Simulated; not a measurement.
Calculated coordination and 33S quadrupole coupling for Mg₂Cr₃InS₈

Cell: a computed structure from the Materials Project (it need not be an observed phase), atoms as given.

```yaml
crystal:
  lattice:
    - [3.65133, 2.10809, 6.06571]
    - [-3.65133, 2.10809, 6.06571]
    - [0.00000, -4.21619, 6.06571]
  atoms:
    - { symbol: Mg, position: [0.87497, 0.87497, 0.87497] }
    - { symbol: Mg, position: [0.12503, 0.12503, 0.12503] }
    - { symbol: Cr, position: [0.50000, 0.50000, 0.00000] }
    - { symbol: Cr, position: [0.00000, 0.50000, 0.50000] }
    - { symbol: Cr, position: [0.50000, 0.00000, 0.50000] }
    - { symbol: In, position: [0.50000, 0.50000, 0.50000] }
    - { symbol: S, position: [0.73645, 0.73645, 0.73645] }
    - { symbol: S, position: [0.25031, 0.25031, 0.71669] }
    - { symbol: S, position: [0.25031, 0.71669, 0.25031] }
    - { symbol: S, position: [0.71669, 0.25031, 0.25031] }
    - { symbol: S, position: [0.74969, 0.28331, 0.74969] }
    - { symbol: S, position: [0.28331, 0.74969, 0.74969] }
    - { symbol: S, position: [0.26355, 0.26355, 0.26355] }
    - { symbol: S, position: [0.74969, 0.74969, 0.28331] }
```

Sites (sets of like atoms) are named by element and the number of their first atom in this list.

The numbers come from a DFT calculation (r2SCAN, plane waves and PAW, scalar-relativistic, collinear spin, 500 eV cutoff, Γ-centred 5×5×5 k-points, Fermi–Dirac smearing 0.02 eV). Start moments as typed (μB): 3 on each Cr, none on the rest.

Q(33S) = -69.40 mb.

**Question.** Order the S environments from the weakest to the strongest quadrupole coupling.
A. S8: 2 Cr at 2.43 Å, 1 Mg at 2.44 Å, 1 In at 2.61 Å
B. S7: 3 Cr at 2.46 Å, 1 Mg at 2.52 Å

**Answer.** B (0.262 MHz, η = 0.00), A (3.16 MHz, η = 0.25).

An axis of threefold or higher order runs through S7, so V_zz lies along it and η is zero. Like point charges on the first shell alone (each adding as 1/d³) would give the same order.

The program didn't check the stability of this electronic state in full, so a lower one may lie near. Without spin–orbit coupling (the program notes it for In) the gradients can shift by some per cent, and by up to a factor of two, as the program warns. All moments are parallel here, as the start or the cell imposes; many such compounds order antiparallel, where fields and spin densities carried over to other atoms largely cancel. The magnetic order is the one that the run reached from its start moments, not necessarily the measured one.

Cost: the run behind this (14 atoms in its input) needed 4.5 min of wall time on one thread of Arm Neoverse V2, with a peak memory of 1.7 GiB. The command was `dft run input.yaml --threads 1 --pin off --max-ram 3072MiB --backend cpu --events-out ev --progress --plain --runs-dir out`. The host was shared, and the program was a development build.
